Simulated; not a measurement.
According to PBE in a plane-wave PAW code, Ga2Cu in the tetragonal phase (P4/mmm; Ga on 2h, Cu on 1a) relaxes to a = 2.856 Å, c = 5.854 Å. Against the elements it lies at -0.078 eV/atom, with no fitted shifts.

Electronic character: metallic (no gap).

The bulk modulus is 75.4 GPa.

The workflow started from an entry of the Crystallography Open Database (COD). Whether it is the stable phase at ambient conditions was not checked. The PBE relaxation kept the symmetry of its start; whether a distortion lowers the energy is not shown. No spin polarisation was allowed. Axis ratios of metals converge slowly with the k-mesh, so a and c are less sure than the volume. The references are the lowest solids computed at this level, not always the standard phases. Spin–orbit coupling is left out wherever it is not named.

Potentials: the later of the program's two PAW sets.
